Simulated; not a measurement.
**Stress against strain in Si**

```yaml
crystal:
  lattice:
    - [0.00000, 2.71547, 2.71547]
    - [2.71547, 0.00000, 2.71547]
    - [2.71547, 2.71547, 0.00000]
  atoms:
    - { symbol: Si, position: [0.50000, 0.50000, 0.50000] }
    - { symbol: Si, position: [0.75000, 0.75000, 0.75000] }
```

Atom numbers follow the list: Si1, Si2.

The cell is a measured one (Crystallography Open Database entry 9011998); the temperature and pressure of the measurement aren't taken into account, and nothing was relaxed.

Method: DFT, LDA, all-electron LAPW, scalar-relativistic.

Numerical set-up: a Γ-centred 11×11×11 k mesh, Fermi–Dirac smearing of 0.08 eV, basis error target 0.25 meV/atom, no spin polarisation.

The strain is applied along the Cartesian axes of the cell as listed (the other components stay zero). Fractional coordinates are held (clamped ions).

σ is the change of stress from the unstrained cell, whose pressure is -1.55 GPa (positive in compression); in σ tension is positive, so slopes are stress–strain coefficients at that pressure.

Only quantities that a quadratic follows smoothly over the whole series are listed; rougher ones are left out.

```csv
εxx = εyy,σzz (GPa),σxx (GPa)
-0.0300,-4.16,-7.20
-0.0100,-1.23,-2.20
0.0000,0.00,0.00
0.0100,1.09,2.02
0.0200,2.05,3.87
0.0300,2.90,5.56
```

Task: Fit the series and read off the stiffness at zero strain.

Result: Least-squares fits y = p0 + p1 x + p2 x² to the rows give σzz (GPa): p1 = 117, p2 = -700; σxx (GPa): p1 = 212, p2 = -910. So 2 C12 = 117 GPa and C11 + C12 = 212 GPa.

Task: One run, at εxx = εyy = -0.0200, is withheld. Predict its row.

Result: The fits give -2.63, -4.61; the run gave -2.61, -4.60.

Timing: 7 timed runs behind this (inputs of 2 atoms) took 7.9 to 29 s of wall time each (median 19 s), on one thread of various Arm Neoverse and Intel Xeon processors. Launch command: `dft run input.yaml --threads 1 --pin off --max-ram 3072MiB --backend cpu --events-out ev --progress --plain --runs-dir out`. The hosts were shared with other jobs. The program was a development build.
